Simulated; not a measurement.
Migration of Ge in SiC

The calculation used an electronic-structure code, DFT PBE, scalar-relativistic, plane waves, PAW. Run with 420 eV cutoff, 2×2×2 k-mesh, Gaussian smearing of 0.02 eV, no spin polarisation.

Host crystal, relaxed:

```yaml
crystal:
  lattice:
    - [3.09194, 0.00000, 0.00000]
    - [-1.54597, 2.67770, 0.00000]
    - [0.00000, 0.00000, 5.07429]
  atoms:
    - { symbol: Si, position: [0.33333, 0.66667, 0.49958] }
    - { symbol: Si, position: [0.66667, 0.33333, 0.99958] }
    - { symbol: C, position: [0.33333, 0.66667, 0.87542] }
    - { symbol: C, position: [0.66667, 0.33333, 0.37542] }
```

In a supercell of 32 host sites, Ge trades places with a neighbouring C vacancy, moving 3.09 Å between the relaxed ends. Climbing-image nudged elastic band at fixed cell with images 0 (start) to 4 (end), the path measured over all atoms, converged to 0.05 eV/Å; the order of the saddle wasn't checked, and the small cell leaves errors of about a tenth of an eV.

Supercell rows in host cell vectors: 2 0 0; 0 2 0; 0 0 2. Ge was set at (0.333, 0.667, 0.875) of the host cell.

At the relaxed start Ge has 1 Si at 2.17 Å, 1 Si at 2.19 Å, 2 Si at 2.25 Å, 2 C at 3.04 Å.

**Question.** How high is the barrier, and where does the atom pass?

**Answer.** 2.04 eV at image 2, where Ge has 1 Si at 2.12 Å, 2 Si at 2.33 Å, 2 Si at 2.35 Å, 1 C at 2.62 Å, 1 C at 2.74 Å.

Cost: 1 run of about 6.9 core-minutes, on Arm Neoverse V2 (shared hosts).